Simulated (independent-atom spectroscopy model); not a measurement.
# Angle-resolved photoemission from 0.64 nm In₂O₃ on MgO

Model calculation of the angle-resolved photoelectron peak ratio of a uniform film on a substrate, with effective attenuation lengths from TPP-2M inelastic mean free paths (nominal band gaps) corrected for elastic scattering by the single-scattering albedo, Dirac-Hartree-Slater cross sections, magic-angle geometry in the dipole approximation. Angles are from the surface normal. Film In₂O₃ (6.42 g/cm³) on MgO (3.58 g/cm³), photon energy 1486.7 eV, peaks In 3d5/2 (film) and Mg 1s (substrate).

Attenuation lengths: 1.60 nm for the film peak in the film, 0.466 nm for the substrate peak in the film and 0.545 nm in the substrate.

The ratio is R = R∞·[1 − exp(−d/(L_f cos θ))]/exp(−d/(L_s cos θ)), with L_f and L_s the first two lengths and R∞ = 1.753 the ratio of the bulk signals, which holds the third.

```tsv
emission angle (°)	film/substrate ratio
0	2.27
10	2.35
20	2.61
30	3.16
40	4.27
45	5.26
50	6.85
55	9.61
```
